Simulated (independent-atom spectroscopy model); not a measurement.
# Angle-resolved photoemission from 1.4 nm Rh on SiC

Calculated: angle-resolved photoelectron peak ratio of a uniform film on a substrate, with effective attenuation lengths from TPP-2M inelastic mean free paths (nominal band gaps) corrected for elastic scattering by the single-scattering albedo, Dirac-Hartree-Slater cross sections, magic-angle geometry in the dipole approximation. Angles are from the surface normal. Film Rh (12.06 g/cm³) on SiC (3.21 g/cm³), photon energy 5414.7 eV, peaks Rh 2p3/2 (film) and Si 1s (substrate).

Attenuation lengths: 2.27 nm for the film peak in the film, 3.22 nm for the substrate peak in the film and 5.94 nm in the substrate.

The ratio is R = R∞·[1 − exp(−d/(L_f cos θ))]/exp(−d/(L_s cos θ)), with L_f and L_s the first two lengths and R∞ = 2.435 the ratio of the bulk signals, which holds the third.

| emission angle (°) | film/substrate ratio |
| --- | --- |
| 0 | 1.73 |
| 10 | 1.76 |
| 20 | 1.86 |
| 30 | 2.05 |
| 40 | 2.37 |
| 45 | 2.62 |
| 50 | 2.95 |
| 55 | 3.42 |
